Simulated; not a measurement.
A relaxation computed with an electronic-structure code, from input to last step.

```yaml
crystal:
  lattice:
    - [0.0, 3.096247441, 3.096247441]
    - [3.096247441, 0.0, 3.096247441]
    - [3.096247441, 3.096247441, 0.0]
  atoms:
    - { symbol: Li, position: [0.25, 0.25, 0.25] }
    - { symbol: Li, position: [0.75, 0.75, 0.75] }
    - { symbol: Sb, position: [0.0, 0.0, 0.0] }
basis:
  ecutwfc: 420
kpoints:
  mp_grid: { grid: [6, 6, 6] }
hamiltonian:
  xc: pbe
scf:
  occupations: { method: gaussian, width: 0.1 }
  lower_state_search: "off"
output:
  forces: true
  stress: true
  eigenvalues: true
relax:
  adjacent_minimum: "off"
  f_tol: 0.04
  max_steps: 70
  cell: { stress_tol: 0.4 }
```

```bash
dft run input.yaml --threads 1 --pin off --max-ram 2560MiB --backend cpu --events-out ev --progress --plain --runs-dir out
```

All numbers below come from DFT PBE, scalar-relativistic, plane waves, PAW.

Of 3 frames 3 are shown, positions in Å and forces in eV/Å; the SCF threshold varies from step to step. Steps run on the plane waves of an earlier cell, with a Pulay correction in the pressure. The basis is chosen afresh for the last frame, the zero of the energies, and at times for earlier ones too; energy and pressure step there, also at an unchanged geometry.

```xyz
3
Lattice="0.0000 3.0962 3.0962 3.0962 0.0000 3.0962 3.0962 3.0962 0.0000" Properties=species:S:1:pos:R:3:forces:R:3 pbc="T T T" step=1 free_energy_over_end_meV_per_atom=40.56 pressure_GPa=4.70
Li    1.5481    1.5481    1.5481    0.0000    0.0000    0.0000
Li    4.6444    4.6444    4.6444    0.0000    0.0000    0.0000
Sb    0.0000    0.0000    0.0000    0.0000    0.0000    0.0000
3
Lattice="0.0000 3.2472 3.2472 3.2472 0.0000 3.2472 3.2472 3.2472 0.0000" Properties=species:S:1:pos:R:3:forces:R:3 pbc="T T T" step=2 free_energy_over_end_meV_per_atom=0.23 pressure_GPa=0.08
Li    1.6236    1.6236    1.6236    0.0000    0.0000    0.0000
Li    4.8708    4.8708    4.8708    0.0000    0.0000    0.0000
Sb    0.0000    0.0000    0.0000    0.0000    0.0000    0.0000
3
Lattice="0.0000 3.2472 3.2472 3.2472 0.0000 3.2472 3.2472 3.2472 0.0000" Properties=species:S:1:pos:R:3:forces:R:3 pbc="T T T" step=3 free_energy_over_end_meV_per_atom=0.00 pressure_GPa=0.08
Li    1.6236    1.6236    1.6236    0.0000    0.0000    0.0000
Li    4.8708    4.8708    4.8708    0.0000    0.0000    0.0000
Sb    0.0000    0.0000    0.0000    0.0000    0.0000    0.0000
```

The start puts this composition into another compound's structure type, which needn't suit it. At the end the space group is Fm-3m (tolerance 0.05 Å).

The run took 6.4 s on 1 thread of AMD EPYC 7R43 64-Core Processor (Zen 3) (shared host), peak memory 0.37 GiB.

The k mesh is coarse.